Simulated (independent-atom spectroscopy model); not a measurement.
# X-ray reflectivity of Bi₂Se₃ / Ag / HfN / SrTiO₃

Simulated: specular X-ray reflectivity by Parratt recursion with Névot-Croce roughness and Henke factors; no beam divergence or background; θ is the grazing angle of incidence, not 2θ. Photon energy 8047.8 eV; layers from the top.

```csv
layer,density (g/cm³),thickness (nm),roughness of its top (nm)
Bi₂Se₃,6.01,12.9,0.98
Ag,10.13,1.96,0.63
HfN,13.75,15.8,0.65
SrTiO₃,5.12,substrate,0.12
```

(θ (°), log₁₀ R): (0.080, -0.02), (0.110, -0.03), (0.140, -0.04), (0.170, -0.05), (0.200, -0.06), (0.230, -0.08), (0.260, -0.10), (0.290, -0.14), (0.320, -0.21), (0.350, -0.35), (0.380, -0.71), (0.410, -0.67), (0.440, -0.43), (0.470, -0.48), (0.500, -0.94), (0.530, -1.97), (0.560, -1.70), (0.590, -1.86), (0.620, -1.79), (0.650, -1.83), (0.680, -2.39), (0.710, -2.83), (0.740, -2.10), (0.770, -1.99), (0.800, -2.26), (0.830, -2.95), (0.860, -3.29), (0.890, -3.03), (0.920, -3.27), (0.950, -3.32), (0.980, -2.86), (1.010, -2.71), (1.040, -2.89), (1.070, -3.50), (1.100, -4.13), (1.130, -3.35), (1.160, -3.16), (1.190, -3.27), (1.220, -3.46), (1.250, -3.52), (1.280, -3.56), (1.310, -3.78), (1.340, -4.07), (1.370, -3.80), (1.400, -3.52), (1.430, -3.47), (1.460, -3.61), (1.490, -3.92), (1.520, -4.18), (1.550, -4.16)

The reflectivity stays below one half from 0.35° on. Away from its ends the grid shows 9 minima deeper than 0.02 in log₁₀ R, and log₁₀ R is -4.2 at 1.55°.
